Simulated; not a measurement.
## Sn3O4: computed property card

Sn₃O₄:
```xyz
14
Lattice="8.4616 0.0000 0.0000 0.0000 8.8461 0.0000 0.0000 0.0000 3.2844" Properties=species:S:1:pos:R:3 pbc="T T T"
Sn     1.3887     1.3540     1.6422
Sn     7.0728     7.4922     1.6422
Sn     2.8421     5.7771     1.6422
Sn     5.6195     3.0691     1.6422
Sn     0.0000     4.4231     0.0000
Sn     4.2308     0.0000     0.0000
O      7.0414     2.8957     0.0000
O      1.4202     5.9504     0.0000
O      5.6510     7.3188     0.0000
O      2.8106     1.5274     0.0000
O      5.2885     0.8689     1.6422
O      3.1730     7.9772     1.6422
O      7.4038     5.2920     1.6422
O      1.0577     3.5541     1.6422
```

Space group Pbam (No. 55); conventional cell a = 8.462 Å, b = 8.846 Å, c = 3.284 Å, α = β = γ = 90.00°.

Method: the unnamed program at the PBE level (PAW). Structure relaxed to zero pressure with the same functional. Other levels are named where they apply.

Cell and energy:

| Property | Result |
|---|---|
| Volume per atom | 17.56 Å³ |
| Density | 5.68 g/cm³ |
| Formation energy from the elements (no fitted shifts) | -1.34 eV/atom |

Electronic structure:

| Property | Result |
|---|---|
| Band gap | 1.04 eV (indirect) |
| Valence-band maximum | on the Z–U line, 18 % of the way from Z (k = -0.089, 0.000, -0.500 in fractions of the reciprocal vectors) |
| Conduction-band minimum | at Γ |
| Smallest direct gap on the standard path | 1.38 eV |
| Electron effective mass | 0.39, 0.61, 0.80 mₑ (principal values) |
| Hole effective mass | 0.49, 0.77, 12 mₑ (principal values) |

The start of the workflow was typed in or built on a structure type; neither database checked (COD, Materials Project) lists it. Whether it is the stable phase at ambient conditions was not checked. The cell was relaxed with PBE under the symmetry of its start; whether a distortion lowers the energy is not shown. The volume moved by 42 % from the start of the relaxation. The references are the lowest solids computed at this level, not always the standard phases (solids in place of the gases). Spin–orbit coupling is left out wherever it is not named.

Potentials: the earlier of the program's two PAW sets.
